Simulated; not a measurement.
# Does this entry for Ta5Ge3B lie near equilibrium?

The cell is a computed structure from the Materials Project (it need not be an observed phase), taken as it stands.

Space group P6_3/mcm (No. 193); a = 7.6865, c = 5.3397 Å, γ = 120.00°.

| site | Wyckoff | site symmetry | x | y | z |
| --- | --- | --- | --- | --- | --- |
| Ta1 | 4d | 3.2 | 0.3333 | 0.6667 | 0.0000 |
| Ta5 | 6g | m2m | 0.7564 | 0.0000 | 0.7500 |
| Ge | 6g | m2m | 0.4014 | 0.0000 | 0.7500 |
| B | 2b | -3.m | 0.0000 | 0.0000 | 0.0000 |

One atom of each set is listed.

Level of theory: DFT, PBE, plane waves and PAW, scalar-relativistic, 420 eV cutoff, Γ-centred 5×5×6 k-points, Fermi–Dirac smearing 0.05 eV.

(1) Do the atoms and the cell lie near the calculated equilibrium?

## Answers

(1) Nearly. The largest force is 0.024 eV/Å, on atom 13 (Ge: 9 Ta at 2.69–2.93 Å, 2 Ge at 3.07 Å, 2 B at 3.36 Å), and the pressure is 3.3 GPa.

The run behind this (18 atoms in its input) took 32 s of wall time on one thread of Intel Xeon 6975P-C (Granite Rapids). The host was shared, so the time is rough. The program was a development build.
